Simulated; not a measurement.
Yb:
```
Yb
1.0
    3.75269     0.00000     0.00000
   -1.87634     3.24992     0.00000
    0.00000     0.00000    26.00000
Yb
1
Direct
  0.00000   0.00000   0.50000
```
Free-standing layer in the xy plane with vacuum along z and no interaction between images.

Relaxed with r²SCAN+D4. Special points in fractions of this cell's reciprocal vectors: Γ (0.000, 0.000, 0.000); M (0.500, 0.000, 0.000); K (0.333, 0.333, 0.000).

List the band energies nearest the Fermi level at these points for plane-wave PAW r²SCAN+D4 with spin–orbit coupling.

In eV from the Fermi level; about four levels below and three above (degenerate sets whole), none deeper than 8.9 eV; points with the same levels are listed once.

| k | below | above |
|---|---|---|
| Γ | -0.11 -0.11 -0.06 -0.06 | 0.88 0.88 2.80 2.80 |
| M | -0.15 -0.15 -0.12 -0.12 | 0.59 0.59 0.66 0.66 |
| K | -0.17 -0.17 -0.11 -0.11 | 0.30 0.30 0.57 0.57 |

Space group P6/mmm. The layer was typed in or built on a layer type; whether it exists free-standing was not checked. It is flat by the symmetry kept. The r²SCAN+D4 relaxation kept the symmetry of its start; whether a distortion lowers the energy is not shown. The workflow began spin-polarised and lost its moments. The 4f shell is in the valence. No Hubbard U is applied. The pairwise dispersion correction was not fitted to metals.

Potentials: the later of the program's two PAW sets.
